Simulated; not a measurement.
Ta2N in space group P-31m (No. 162; Ta on 6k, N on 2d, N on 1a) under volume change, PBEsol (plane waves, PAW), shape and atoms relaxed at each volume.

```csv
V (Å³/atom),E − E(relaxed) (meV/atom),P (GPa)
11.918,118.5,34.95
12.310,…,…
12.703,…,…
13.096,0.0,0.00
13.489,10.6,-8.43
13.882,40.3,-15.61
14.275,86.3,-21.73
```

Task: Some entries are withheld; supply them.

Result: 
- 12.310, E − E(relaxed) (meV/atom): 49.8
- 12.310, P (GPa): 21.43
- 12.703, E − E(relaxed) (meV/atom): 11.8
- 12.703, P (GPa): 9.87

Task: What does a third-order Birch–Murnaghan fit give for V₀, B₀ and B′?

Result: V₀ = 13.10 Å³/atom, B₀ = 303 GPa, B′ = 4.3.

The first step of the workflow began from a Materials Project structure, measured or hypothetical; the Crystallography Open Database copy checked does not list it. Whether it is the stable phase at ambient conditions was not checked. Symmetry was held in the PBEsol relaxation; whether a distortion lowers the energy is not shown. No spin polarisation was allowed. Scalar-relativistic: spin–orbit coupling is off unless named, which matters more the heavier the elements.

Potentials: the earlier of the program's two PAW sets. The files were generated under PBE; for other functionals the program regenerates the frozen cores, and for LDA and PBEsol the local potential too.
